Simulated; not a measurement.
BeSnP2 (ordering on wurtzite) under strain

BeSnP2 as one 4-atom ordering (P3m1) on the wurtzite lattice, relaxed with r2SCAN in a PAW code. Space group P3m1 (No. 156), trigonal; a = 3.818 Å, c = 6.366 Å in the conventional setting, 20.09 Å³ an atom. Be has 4 P at 2.25–2.27 Å; Sn has 4 P at 2.46–2.51 Å; P has 1 Be at 2.27 Å and 3 Sn at 2.51 Å; P has 3 Be at 2.25 Å and 1 Sn at 2.46 Å.

The axes x, y and z are those of this cell:
```
CELL_PARAMETERS angstrom
3.81786 0.00000 0.00000
-1.90893 3.30637 0.00000
0.00000 0.00000 6.36641
ATOMIC_POSITIONS crystal
Be 0.33333 0.66667 0.97839
Sn 0.66667 0.33333 0.52483
P 0.33333 0.66667 0.33530
P 0.66667 0.33333 0.91148
```

Unstrained: With PBE the valence top lies at Γ and the conduction bottom at k = (1/2, 0, 0.350), 0.643 eV higher; the smallest vertical gap, at Γ, is 0.661 eV. Least and direct gap differ so little that the kind isn't settled. A second conduction valley, at Γ, lies only 19 meV higher, so their order isn't settled. The r2SCAN gap is indirect, 0.885 eV (Γ to k = (1/2, 0, 0.350)), below the direct gap of 1.026 eV at Γ. With HSE06 the valence top lies at Γ and the conduction bottom at k = (1/2, 0, 0.350), 1.291 eV higher; the smallest vertical gap, at Γ, is 1.423 eV. Meshes: PBE 12×12×4, r2SCAN 12×12×4, HSE06 6×6×4. Strains are changes of length per length. After each strain the atoms were relaxed again with r2SCAN within the symmetry that the strain leaves, so tilts or polar shifts that break it weren't tested; points keep the names that they have in the unstrained zone. Spin-unpolarised throughout. Whether this structure exists isn't addressed.

Changes of the least gap in eV (an overlap counts as a negative gap):
```csv
strain,volume change (%),space group,PBE,r2SCAN,HSE06,"energy rise, r2SCAN (meV/atom)"
uniaxial +2.42 % along x,+2.4,Cm,-0.258,-0.276,–,5.3
```

Uniaxial +2.42 % along x, other directions held. r2SCAN: the gap goes from 0.885 to 0.609 eV (-0.276 eV); the edges go from Γ → (1/2, 0, 0.350) to Γ → (0, 0.422, 0.331); with r2SCAN the top three valence levels at Γ, grouped 2+1 from the top over 595 meV, become 1+1+1 over 609 meV. Stress change with r2SCAN, compression positive: xx -3.39, yy -0.94, zz -0.70, yz +0.04 GPa.

No spin-orbit coupling is included; it can move band edges with weight on the heavy atoms by tenths of an eV.

Where an edge lies off the special points, it is a point of the mesh or the k point where a search put PBE's edge or least direct gap, reused for the other functionals, whose own edges may lie a little apart.

Coordinates of k points refer to the reciprocal vectors of the primitive cell of the runs.

The meshes of the hybrids are coarse, so their gaps aren't converged to the digits shown.

The splittings at Γ are without spin-orbit coupling, which regroups them where it is of like size or larger.

Wall time of the runs with 4 atoms in the input: PBE single point (2 runs), 8.2 to 16 s each on 2 to 4 threads; r2SCAN single point (2 runs), 17 to 31 s each on 2 to 4 threads; HSE06 single point, 2.3 min on 2 threads. The processor wasn't recorded. This isn't a like-for-like benchmark. The program was a development build.
